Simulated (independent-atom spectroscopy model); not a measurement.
# X-ray fluorescence of Sr₅Ir₆O₁₈

Material: Sr₅Ir₆O₁₈, density 7.498 g/cm³ (from a DFT-relaxed cell). Calculated with the Sherman equation for a thick sample under monochromatic light: primary fluorescence only, ideal detector. Only a fixed set of main lines is modelled (Kα, Kβ; from Sc Lℓ, Lη, Lα, Lβ1-4,6,15, Lγ1-3; from Gd Mα and Mβ, which are rough), and Siegbahn partners within 80 eV are merged at their weighted mean. Lines under 1 keV or 0.3 % are left out.

Conditions: 40 keV photons, incidence 60°, take-off 40° from the surface.

| energy (keV) | assignment | relative intensity | depth (μm) |
| --- | --- | --- | --- |
| 1.806 | Sr Lα1,2 | 0.37 | 0.76 |
| 1.979 | Ir Mα1,2 | 0.86 | 0.62 |
| 2.052 | Ir Mβ | 0.31 | 0.52 |
| 8.041 | Ir Lℓ | 2.4 | 5.7 |
| 9.167 | Ir Lα1,2 | 67.4 | 7.8 |
| 9.650 | Ir Lη | 1.2 | 8.8 |
| 10.510 | Ir Lβ4 | 12.7 | 11 |
| 10.525 | Ir Lβ6 | 1.1 | 11 |
| 10.708 | Ir Lβ1 | 56.7 | 11 |
| 10.868 | Ir Lβ3 | 16.4 | 12 |
| 10.919 | Ir Lβ2,15 | 18.6 | 12 |
| 12.513 | Ir Lγ1 | 7.7 | 7.9 |
| 12.841 | Ir Lγ2 | 1.9 | 6.4 |
| 12.924 | Ir Lγ3 | 2.4 | 6.5 |
| 14.142 | Sr Kα1,2 | 100.0 | 7.0 |
| 15.832 | Sr Kβ1,3 | 20.7 | 9.2 |
| 16.085 | Sr Kβ2 | 2.8 | 9.5 |

The depth is the 1/e sampling depth of each line in this geometry.

No peak is listed for O: its lines are not excited, lie outside the range or fall under the cut.
